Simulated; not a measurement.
ZnHgTe₂:
```
ZnHgTe2
1.0
    2.19566     1.26766     7.19436
   -2.19566     1.26766     7.19436
    0.00000    -2.53533     7.19436
Zn Hg Te
1 1 2
Direct
  0.49887   0.49887   0.49887
  0.00206   0.00206   0.00206
  0.13001   0.13001   0.13001
  0.61908   0.61908   0.61908
```

Relaxed with LDA. Special points in fractions of this cell's reciprocal vectors: Γ (0.000, 0.000, 0.000); T (0.500, 0.500, 0.500); H2 (0.813, 0.187, 0.500); H0 (0.500, -0.187, 0.187); L (0.500, 0.000, 0.000); S0 (0.344, -0.344, 0.000); S2 (0.656, 0.000, 0.344); F (0.500, 0.000, 0.500).

### Question
List the band energies nearest the Fermi level at these points for DFT-LDA with PAW potentials.

### Answer
In eV from the Fermi level; about four levels below and three above (degenerate sets whole), none deeper than 8.9 eV; points with the same levels are listed once.

```csv
k,below,above
Γ,-0.33 -0.07 -0.02 -0.02,1.14 3.99 3.99
T,-1.15 -1.15 -0.35 -0.35,1.03 1.51 4.36 4.36
H2,-3.44 -2.97 -2.02 -1.90,2.10 2.83 4.43
L,-2.90 -2.77 -2.21 -1.57,2.00 2.53 4.00
S0,-3.52 -2.94 -2.10 -1.88,2.10 3.16 4.16
F,-2.60 -2.50 -1.20 -1.02,0.80 1.83 2.09
```

Space group R3m. The first step of the workflow began from a Materials Project structure, measured or hypothetical; the Crystallography Open Database copy checked does not list it. Whether it is the stable phase at ambient conditions was not checked. The cell was relaxed with LDA under the symmetry of its start; its stability against distortions is not shown here. The Fermi level of a semimetal is unsure by some 0.05 eV on such meshes. Scalar-relativistic: spin–orbit coupling is off unless named, which matters more the heavier the elements.

Potentials: the later of the program's two PAW sets.
